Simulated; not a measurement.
**Is this Fe₂Pt₃ stable against decomposition?**

All numbers below come from DFT PBE, scalar-relativistic, plane waves, PAW. Settings: cutoff 420 eV, Γ-centred meshes spaced at most about 0.3 Å⁻¹, and about 0.25 Å⁻¹ or finer for metals (2π included), Gaussian smearing. Spin is collinear.

Formation energies are uncorrected and refer to the elements' standard structures at the same level.

These are static total energies at zero pressure. Spin–orbit coupling, which can matter for Pt, is left out. Another magnetic order may lie lower.

The competitors are the elements and 4 reference phases of this chemical system (from databases or known types: Fe2Pt, Fe3Pt, FePt, FePt3), relaxed at the same level; other known phases may be missing.

The candidate was reached from: Fe and Pt ordered on bcc sites, changed on relaxing.

```cif
data_structure
_symmetry_space_group_name_H-M 'I4/mmm'
_symmetry_Int_Tables_number 139
_cell_length_a 2.7732
_cell_length_b 2.7732
_cell_length_c 18.6563
_cell_angle_alpha 90.000
_cell_angle_beta 90.000
_cell_angle_gamma 90.000
_cell_volume 143.48
loop_
_atom_site_label
_atom_site_type_symbol
_atom_site_symmetry_multiplicity
_atom_site_Wyckoff_symbol
_atom_site_fract_x
_atom_site_fract_y
_atom_site_fract_z
_atom_site_occupancy
Fe1 Fe 4 e 0.50000 0.50000 0.20604 1
Pt1 Pt 2 b 0.50000 0.50000 0.00000 1
Pt2 Pt 4 e 0.00000 0.00000 0.11155 1
```

**Question.** Is it stable, and against what?

**Answer.** Not stable. Its formation energy is -0.091 eV/atom. The lowest competing mixture at this composition is this:

| phase | space group | source | share of atoms | ΔE_f (eV/atom) |
| --- | --- | --- | --- | --- |
| FePt | P4/mmm (No. 123) | COD | 0.6000 | -0.229 |
| FePt3 | Pm-3m (No. 221) | COD | 0.4000 | -0.194 |

The mixture lies at -0.215 eV/atom, and the candidate lies 124 meV/atom above it. The candidate matches no cell in the subsets of the Crystallography Open Database and the Materials Project at hand. It is metastable at best. Whether it is a true minimum wasn't tested by phonons. It carries parallel moments up to 2.9 μB.
